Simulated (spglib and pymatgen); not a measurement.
The cell below is in an arbitrary setting: basis, origin, orientation and order of atoms are not standard.

```cif
data_H2Ti
_chemical_formula_sum 'H2 Ti1'
_space_group_name_H-M_alt 'P 1'
_space_group_IT_number 1
_cell_length_a 3.07715
_cell_length_b 3.20193
_cell_length_c 3.07715
_cell_angle_alpha 121.351
_cell_angle_beta 85.254
_cell_angle_gamma 121.351
loop_
_space_group_symop_operation_xyz
  'x, y, z'
loop_
_atom_site_label
_atom_site_type_symbol
_atom_site_fract_x
_atom_site_fract_y
_atom_site_fract_z
_atom_site_occupancy
H1 H 0.16788 0.78368 0.04832 1
H2 H 0.66788 0.78368 0.54832 1
Ti1 Ti 0.91788 0.28368 0.29832 1
```

What is the symmetry of this crystal? Give space group, standard cell and sites.

Tetragonal, point group 4/mmm, Pearson symbol tI6; the primitive cell holds 3 atoms. Sites, in one of the equivalent choices of origin:

Space group I4/mmm (No. 139); a = 3.202 Å, b = 3.202 Å, c = 4.168 Å, α = 90.00°, β = 90.00°, γ = 90.00°

```
atom  site  symmetry       x       y       z
----  ----  --------  ------  ------  ------
Ti      2a     4/mmm  0.0000  0.0000  0.0000
H       4d      -4m2  0.0000  0.5000  0.2500
```

Structure: Materials Project mp-24726, relaxed with DFT. Worked out with spglib and pymatgen to 0.01 Å.
